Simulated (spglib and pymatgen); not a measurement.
# Cd(InTe$_{2}$)$_{2}$ in I-4

Space group I-4 (No. 82); a = 6.3615 Å, b = 6.3615 Å, c = 12.6057 Å, α = 90.00°, β = 90.00°, γ = 90.00°

```csv
atom,site,symmetry,x,y,z
Cd,2a,-4..,0.0000,0.0000,0.0000
In,2b,-4..,0.0000,0.0000,0.5000
In,2d,-4..,0.5000,0.0000,0.2500
Te,8g,1,0.2270,0.2678,0.3639
```

Expand the sites to the full conventional cell.

14 atoms, in fractional coordinates:

| atom | x | y | z |
|---|---|---|---|
| Cd | 0.0000 | 0.0000 | 0.0000 |
| Cd | 0.5000 | 0.5000 | 0.5000 |
| In | 0.0000 | 0.0000 | 0.5000 |
| In | 0.5000 | 0.5000 | 0.0000 |
| In | 0.0000 | 0.5000 | 0.7500 |
| In | 0.5000 | 0.0000 | 0.2500 |
| Te | 0.2270 | 0.2678 | 0.3639 |
| Te | 0.2322 | 0.7270 | 0.1361 |
| Te | 0.2678 | 0.7730 | 0.6361 |
| Te | 0.2730 | 0.2322 | 0.8639 |
| Te | 0.7270 | 0.7678 | 0.8639 |
| Te | 0.7322 | 0.2270 | 0.6361 |
| Te | 0.7678 | 0.2730 | 0.1361 |
| Te | 0.7730 | 0.7322 | 0.3639 |

Structure: Materials Project mp-21374, relaxed with DFT. Analysis: spglib and pymatgen, 0.01 Å.
